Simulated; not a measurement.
Total density of states per atom from the unnamed program at the r²SCAN level (PAW), in 0.25 eV bins, energy from the Fermi level:

(E (eV), states/eV/atom): (-7.85, 0.10); (-7.60, 0.11); (-7.35, 0.12); (-7.10, 0.13); (-6.85, 0.15); (-6.60, 0.16); (-6.35, 0.18); (-6.10, 0.21); (-5.85, 0.25); (-5.60, 0.32); (-5.35, 0.53); (-5.10, 0.69); (-4.85, 1.01); (-4.60, 1.13); (-4.35, 1.24); (-4.10, 1.55); (-3.85, 1.78); (-3.60, 1.60); (-3.35, 1.26); (-3.10, 2.11); (-2.85, 2.49); (-2.60, 1.99); (-2.35, 2.20); (-2.10, 2.21); (-1.85, 2.48); (-1.60, 2.47); (-1.35, 2.66); (-1.10, 3.09); (-0.85, 1.65); (-0.60, 1.00); (-0.35, 1.16); (-0.10, 1.68); (0.15, 1.26); (0.40, 1.44); (0.65, 0.35); (0.90, 0.34); (1.15, 0.32); (1.40, 0.30); (1.65, 0.29); (1.90, 0.28); (2.15, 0.25); (2.40, 0.24); (2.65, 0.23); (2.90, 0.23); (3.15, 0.23); (3.40, 0.22); (3.65, 0.22); (3.90, 0.22); (4.15, 0.21); (4.40, 0.19); (4.65, 0.18)

Which compound is it?
(A) NiO, nearly rock salt
(B) Ti, hcp (Mg type)
(C) Ni, hcp (Mg type)
(D) Ru, hcp (Mg type)

C, Ni, hcp (Mg type). Within 0.5 eV of the Fermi level: Ni 3d 93 %. Projections are on Löwdin-orthogonalised atomic valence shells; empty p or d shells of many metals are not among them.

Space group P6_3/mmc (hcp (Mg type)). The first step of the workflow began from a Materials Project structure, measured or hypothetical; the Crystallography Open Database files this formula in space group No. 194, but the cells were not matched. It is not the phase usual at ambient conditions (space group No. 225). The cell was relaxed with r²SCAN under the symmetry of its start; whether a distortion lowers the energy is not shown. Spin order of the final state: ferromagnetic, chosen from 5 collinear starts compared on coarse meshes (ties went to the first, and starts can fall back to one state), not a proven ground state. Other orbital occupations within this spin state were not tried.

Potentials: the earlier of the program's two PAW sets. The files were generated under PBE; for other functionals the program regenerates the frozen cores, and for LDA and PBEsol the local potential too.
